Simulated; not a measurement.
Q: Each is relaxed and computed with r²SCAN in a plane-wave PAW code. Which is the only metal?
A) LaOF, R-3m (La on 6c, O on 6c, F on 6c)
B) Si3Ge, P-4m2 (Si on 2g, Si on 1a, Ge on 1c)
C) SiGe3, P-4m2 (Si on 1a, Ge on 2g, Ge on 1c)
D) LaSi2Ru2, I4/mmm (La on 2a, Si on 4e, Ru on 4d)

A: D, LaSi2Ru2, I4/mmm (La on 2a, Si on 4e, Ru on 4d). LaSi2Ru2: metal; LaOF: gap 4.67 eV; SiGe3: gap 0.56 eV (indirect); Si3Ge: gap 0.56 eV (indirect). Typed or built starts, not in the databases checked: SiGe3, P-4m2 (Si on 1a, Ge on 2g, Ge on 1c); Si3Ge, P-4m2 (Si on 2g, Si on 1a, Ge on 1c). Standing as an ambient phase not checked: LaSi2Ru2, I4/mmm (La on 2a, Si on 4e, Ru on 4d); LaOF, R-3m (La on 6c, O on 6c, F on 6c). All cells were relaxed under the symmetry of their starts (and spin orders); stability against distortions was not tested throughout. Rows with no word on spin ran without spin polarisation. Scalar-relativistic: spin–orbit coupling is off unless named, which matters more the heavier the elements.

Potentials: the earlier of the program's two PAW sets. The files were generated under PBE; for other functionals the program regenerates the frozen cores, and for LDA and PBEsol the local potential too.
